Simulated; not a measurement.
**NaB: what symmetry allows forces and stress to be**

```
Na B
1.0
     0.00000    2.68387    2.68387
     2.68387    0.00000    2.68387
     2.68387    2.68387    0.00000
Na B
1 1
Direct
  0.00000 0.00000 0.00000
  0.45808 0.54192 0.54192
```

Method: DFT PBE, scalar-relativistic, plane waves, PAW.

Plane waves to 420 eV, a k mesh through Γ of 12×12×12 on the computed 2-atom cell and Gaussian smearing (0.10 eV); no spin polarisation.

This distorted cell has space group I4mm, with 8 operations.

**Question.** Without a calculation: in which directions can each atom feel a force?

**Answer.** A force must be left unchanged by every operation that keeps its atom in place, so it lies in the space that those operations leave fixed. Atoms that the group maps onto each other feel forces of one size.
```tsv
atom	site symmetry	operations at the site	equivalent to atom	allowed force (Cartesian)
Na1	4mm	8	1	along (1.00, 0.00, 0.00)
B2	4mm	8	2	along (1.00, 0.00, 0.00)
```

That leaves 2 independent force components of 6, tied by 1 condition that the forces sum to zero, so 1 remains. A relaxation in this cell that keeps the symmetry moves the atoms in these directions alone.

**Question.** And the stress tensor?

**Answer.** It must be invariant under the point group, which leaves 2 independent components: yz, xz, xy vanish; yy = zz.

**Question.** Do the computed values obey this?

**Answer.** Yes. Forces (eV/Å):
```
Na1  0.585  0.000  0.000
B2  -0.585  0.000  0.000
```

Stress (GPa, compression positive, xx yy zz yz xz xy): 2.38 -0.14 -0.14 0.00 0.00 0.00. The program imposes the same operations on density, forces and stress, so this confirms the analysis and is no independent test of the calculation.

The PBE single point behind this (2 atoms in its input) took 2.7 s (wall time) on one thread (processor not recorded). The program was a development build.
